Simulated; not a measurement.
A run. Input:

Input:
```yaml
crystal:
  lattice:
    - [1.6499329063, 0.9525892076, 5.9581472415]
    - [-1.6499329063, 0.9525892076, 5.9581472415]
    - [0.0, -1.9051784152, 5.9581472415]
  atoms:
    - { symbol: Ta, position: [0.1666614628, 0.1666614628, 0.1666614628] }
    - { symbol: S, position: [0.5878494063, 0.5878494063, 0.5878494063] }
    - { symbol: S, position: [0.4124851309, 0.4124851309, 0.4124851309] }
kpoints:
  mp_grid: { grid: [14, 14, 14] }
hamiltonian:
  xc: pbe
  dispersion: d3bj
  pseudopotentials: { kind: paw }
scf:
  occupations: { method: fermi_dirac, width: 0.1 }
phonons:
  method: dfpt
  response_accuracy: low
  eigenvectors: true
  rigid_motions: translations
```

Output (shortened):

```
Pseudopotential: Ta, paw, valence charge 13
Pseudopotential: S, paw, valence charge 6
Functional definition: PBE
Crystal: 3 atoms, lattice volume = 56.187 Å³
Basis set: ecut = 420 eV, 1099 PW (Γ), exchange–correlation on 90×90×90 points (8 copies of the dense FFT grid, shifted against one another)
Bands: 17, of which v1, the nominal top of the filled ones, is band 13 counted from 1 (12 counted from 0)
Symmetry: 6 space group operations
k-points: 744 of 2744 (irreducible under 2 space group operations, time reversal used)
SCF iter   1: F=—  HF=-11740.771209 eV  |F-HF|=—  |Δ(HF+E_count)|=         —  Δρ=3.47e-3  dr2=2.77e-3  ethr=1.77e-3  ⟨swp⟩=5.4  Hψ=68905  notcnv=0
preconditioner: auto → Kerker (q_TF=auto, 2.384 Å⁻¹)
SCF iter   2: F=—  HF=-11740.773731 eV  |F-HF|=—  |Δ(HF+E_count)|=   2.52e-3  Δρ=2.01e-3  dr2=7.91e-4  ethr=1.11e-5  ⟨swp⟩=2.4  Hψ=24681  notcnv=0
SCF iter   3: F=—  HF=-11740.775628 eV  |F-HF|=—  |Δ(HF+E_count)|=   1.90e-3  Δρ=4.08e-4  dr2=1.43e-4  ethr=3.16e-6  ⟨swp⟩=2.0  Hψ=18492  notcnv=0
SCF iter   4: F=—  HF=-11740.775667 eV  |F-HF|=—  |Δ(HF+E_count)|=   3.91e-5  Δρ=1.11e-4  dr2=1.98e-5  ethr=5.71e-7  ⟨swp⟩=2.6  Hψ=18813  notcnv=0
SCF iter   5: F=—  HF=-11740.775667 eV  |F-HF|=—  |Δ(HF+E_count)|=   7.56e-8  Δρ=2.87e-5  dr2=5.61e-7  ethr=7.93e-8  ⟨swp⟩=2.0  Hψ=17504  notcnv=0
SCF iter   6: F=—  HF=-11740.775621 eV  |F-HF|=—  |Δ(HF+E_count)|=   4.56e-5  Δρ=1.04e-5  dr2=1.83e-7  ethr=2.24e-9  ⟨swp⟩=2.1  Hψ=18947  notcnv=0
SCF iter   7: F=—  HF=-11740.775621 eV  |F-HF|=—  |Δ(HF+E_count)|=   3.38e-8  Δρ=3.95e-6  dr2=3.24e-8  ethr=7.31e-10  ⟨swp⟩=2.0  Hψ=16955  notcnv=0
SCF iter   8: F=—  HF=-11740.775621 eV  |F-HF|=—  |Δ(HF+E_count)|=  8.75e-10  Δρ=1.06e-6  dr2=1.65e-9  ethr=1.29e-10  ⟨swp⟩=2.0  Hψ=17312  notcnv=0
SCF iter  10: F=-11740.775621 eV  HF=-11740.775621 eV  |F-HF|=1.82e-12  |Δ(HF+E_count)|=  7.46e-11  Δρ=8.45e-8  dr2=6.88e-12  ethr=1.00e-12  ⟨swp⟩=4.9  Hψ=61565  notcnv=0
SCF 1 converged in 10 iterations: F = -11740.775621 eV  dr2 = 6.88e-12
DFPT response loops at Γ: preconditioner auto → Kerker (q_TF=auto, 2.384 Å⁻¹) (partly filled bands, converged f_vac=0.008) …
SCF converged after 10 iterations
Free energy (F): -11740.775621 eV
Harris-Foulkes:  -11740.775621 eV  (|F-HF|=1.82e-12)
Internal energy: -11740.708427 eV  (E = F + TS)
E sigma→0 (E₀):  -11740.742024 eV
Entropy (-TS):   -0.067195 eV (-22.398 meV/atom)
Fermi energy:    10.142585 eV
--- Per-component energies (eV) ---
  E_band       = -177.780251
  E_kinetic    = 581.578168
  E_local      = -1355.052768  (includes V_loc(G=0)·N_el)
  E_nonlocal   = 71.357593
  E_hartree    = 513.962082
  E_xc         = -413.770254
  E_vxc        = -380.392601  (∫ρ·V_xc dr)
  E_paw        = -9597.363900  (= ΣΔE_a)
  E_vpaw       = -123.195017  (= ΣTr[D̂ρ^β])
  E_aug_tail   = 0.000159  (compensation charges beyond the density's cutoff)
  E_ewald      = -1540.163756
  E_disp       = -1.255751  (pairwise vdW)
  E_smearing   = -0.067195  (= −TS)
  E_closure    = 0.000000  (closes the sum)
  Σ components = -11740.775621   (vs F -11740.775621, Δ=0.00e0)
  [band-id]    e_kinetic+e_local+e_nonlocal+2·e_hartree+e_vxc+e_vpaw+e_augmentation_tail = -177.780301   (vs E_band -177.780251, Δ=-5.03e-5)
--- Band table (eV; the first three rows and the last of 744) ---
  k-point 0: bands = ["-57.7540", "-24.2912", "-24.1576", "-24.1576", "-4.2045", "-2.1706", "3.7316", "7.7422", "7.7422", "8.8136", "8.8136", "10.0228", "10.7203", "13.3483", "13.3483", "13.6333", "13.6333"]
  k-point 1: bands = ["-57.7533", "-24.2880", "-24.1746", "-24.1614", "-4.1282", "-2.1571", "3.8301", "7.5109", "7.8113", "8.5854", "8.6873", "9.9856", "10.7276", "13.3315", "13.4725", "13.4726", "13.6248"]
  k-point 2: bands = ["-57.7511", "-24.2790", "-24.2219", "-24.1723", "-3.9081", "-2.1175", "4.1072", "6.9471", "8.0039", "8.0519", "8.3749", "9.8157", "10.6337", "13.0340", "13.4738", "13.5989", "13.9196"]
  k-point 743: bands = ["-57.7541", "-24.2914", "-24.1576", "-24.1576", "-3.8602", "-2.7868", "5.1312", "7.3759", "7.6969", "7.6969", "8.9008", "8.9008", "11.7989", "13.3564", "13.3564", "13.5337", "13.5337"]
--- Phonons (Γ-DFPT): 6 representative perturbations + reference, on 744 of 2744 k-points (Σ response iterations 18) ---
  ASR residual: 1.031e-4 → 0.000e0 eV/Å²; symmetrization residual: 2.696e-5 eV/Å²
  pairwise dispersion correction: d3bj (s6 = 1.0, s8 = 0.7875, a1 = 0.4289, a2_bohr = 4.4407), with the weights of each atom's references fixed at the …
  ASR residual per site (eV/Å²): 1.03e-4 1.54e-5 4.90e-5
  Γ frequencies (cm⁻¹): 0.00 0.00 0.00 229.04 229.04 285.86 285.86 353.88 397.47
  non-analytic LO–TO correction: not included (Born effective charges unavailable; polar crystals: no LO–TO splitting at Γ)
```

Cost: about 12 core-minutes (a rough figure) on shared cores.

Space group R3m. The workflow started from a Materials Project entry (that database holds measured and hypothetical structures alike); the Crystallography Open Database copy checked does not list it. It is not the phase usual at ambient conditions (space group No. 164). The cell was relaxed with PBE+D3(BJ) under the symmetry of its start; of distortions, only those at the zone centre were tested. No spin polarisation was allowed. With an odd number of electrons in the cell and no spin polarisation, the count alone makes it a metal. As this level gives no gap, phonon frequencies hold no LO–TO term and depend on the k-mesh and smearing (Fermi–Dirac, 0.1 eV here). Spin–orbit coupling is left out wherever it is not named.

Potentials: the later of the program's two PAW sets.

The program is a plane-wave DFT code.
